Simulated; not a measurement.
K2GeF6:
```cif
data_F6GeK2
_chemical_formula_sum 'K2 Ge1 F6'
_space_group_name_H-M_alt 'P-3m1'
_space_group_IT_number 164
_space_group_name_Hall '-P 3 2"'
_cell_length_a 5.61027
_cell_length_b 5.61027
_cell_length_c 4.61367
_cell_angle_alpha 90.000
_cell_angle_beta 90.000
_cell_angle_gamma 120.000
loop_
_atom_site_label
_atom_site_type_symbol
_atom_site_symmetry_multiplicity
_atom_site_Wyckoff_symbol
_atom_site_fract_x
_atom_site_fract_y
_atom_site_fract_z
_atom_site_occupancy
K1 K 2 d 0.66667 0.33333 0.29908 1
Ge1 Ge 1 a 0.00000 0.00000 0.00000 1
F1 F 6 i 0.15387 0.30773 0.21950 1
```

Relaxed at zero pressure with r²SCAN in a plane-wave PAW code.

Question: The volume is raised by 6 % and shape and atoms relax at that volume. What pressure results, and how do the axes share the change?

Answer: -1.6 GPa; a 1.6 %, b 1.6 %, c 2.7 %; the energy rises by 5 meV/atom.

Question: The gap sampled on the k-mesh is 7.27 eV before. And after?

Answer: 7.11 eV.

Question: Give the new structure.

Answer: 
Space group P-3m1 (No. 164); a = 5.699 Å, b = 5.699 Å, c = 4.739 Å, α = 90.00°, β = 90.00°, γ = 120.00°

| atom | site | symmetry | x | y | z |
|---|---|---|---|---|---|
| K | 2d | 3m. | 0.6667 | 0.3333 | 0.2968 |
| Ge | 1a | -3m. | 0.0000 | 0.0000 | 0.0000 |
| F | 6i | .m. | 0.1516 | 0.3032 | 0.2146 |

The phase is kept; no other phase was compared at this pressure.

The workflow started from a Materials Project entry (that database holds measured and hypothetical structures alike); the Crystallography Open Database files this formula in space group No. 164, but the cells were not matched. Whether it is the stable phase at ambient conditions was not checked. The r²SCAN relaxation kept the symmetry of its start; its stability against distortions is not shown here. Spin–orbit coupling is left out wherever it is not named.

Potentials: the later of the program's two PAW sets.
